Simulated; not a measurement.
## How much do the gradients of TiPt₃ depend on the method?

Cell: a structure deposited in the COD, whose atoms a relaxation with PBE at fixed cell left in place.

```
Ti Pt
1.0
     3.89700    0.00000    0.00000
     0.00000    3.89700    0.00000
     0.00000    0.00000    3.89700
Ti Pt
1 3
Direct
  0.00000 0.00000 0.00000
  0.00000 0.50000 0.50000
  0.50000 0.00000 0.50000
  0.50000 0.50000 0.00000
```

Sites (sets of like atoms) are named by element and the number of their first atom in this list.

First run. All values are calculated (DFT, PBE, plane waves and PAW, scalar-relativistic, 420 eV cutoff, Γ-centred 9×9×9 k-points, Fermi–Dirac smearing 0.05 eV), not measured.

```json
{"site": "Pt", "atom": "2", "V_zz (10²¹ V/m²)": "-7.86", "η": "0.00"}
```

Second run. The same atoms and settings, except that the functional is PBEsol.

(1) Given the first result, estimate the second.

## Answers

(1) 

```csv
site,atom,V_zz,η,change of V_zz
Pt,2,-7.63,0.00,+0.23
```

The largest change of V_zz is on Pt, from -7.86 to -7.63. In per cent, |V_zz| changes by -3 on Pt (all sites that start above 2). Sites without a gradient aren't listed.

With no gap above 0.1 eV, as in a metal, the gradients can converge slowly in k. Spin–orbit coupling is left out, which by the program's warning shifts gradients at and beside heavy atoms such as Pt by some per cent, and by up to a factor of two.
For the first run: At this cell the PBE pressure is 10 GPa, so with PBE the cell would grow if it were relaxed. The entry's cell may itself be off.

Time and hardware: of two timed runs behind this (inputs of 4 atoms), the shorter needed 7.5 s of wall time and the longer 7.7 s, on one thread of Arm Neoverse V1. Launch command: `dft run input.yaml --threads 1 --pin off --max-ram 3072MiB --backend cpu --events-out ev --progress --plain --runs-dir out`. The hosts were shared, and the program was a development build.
